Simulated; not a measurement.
Monolayer Y$_{2}$CF$_{2}$ (M2XT2 MXene (fcc sites)-type, P-3m1 in the vacuum cell, 5 atoms) under equal strain ε along x and y, atoms relaxed, PBE in a plane-wave PAW code. Strained cells keep size and symmetry, so buckling is not allowed; words on stability below refer to the unstrained layer.

```csv
ε (%),tension xx (N/m),gap on the k-mesh (eV)
-4,-8.37,0.80
-2,-3.91,0.99
0,0.00,1.14
2,3.37,1.27
4,?,?
```

Question: Fit the shown tensions and predict the withheld one.

Answer: A parabola gives σ = 0.00 + 182.0ε + (-681)ε² N/m, whose slope estimates C11 + C12. At ε = 0.04 that is 6.19 N/m. The run itself gave 6.26 N/m.

Question: Do the same for the gap, with a straight line.

Answer: E_g = 1.13 + (7.80)ε eV gives 1.44 eV. The run gave 1.38 eV, so a line does not hold over the range.

The layer was typed in or built on a layer type; whether it exists free-standing was not checked. Symmetry was held in the PBE relaxation; whether a distortion lowers the energy is not shown. The run is not spin-polarised. Spin–orbit coupling is left out wherever it is not named.

Potentials: the later of the program's two PAW sets.
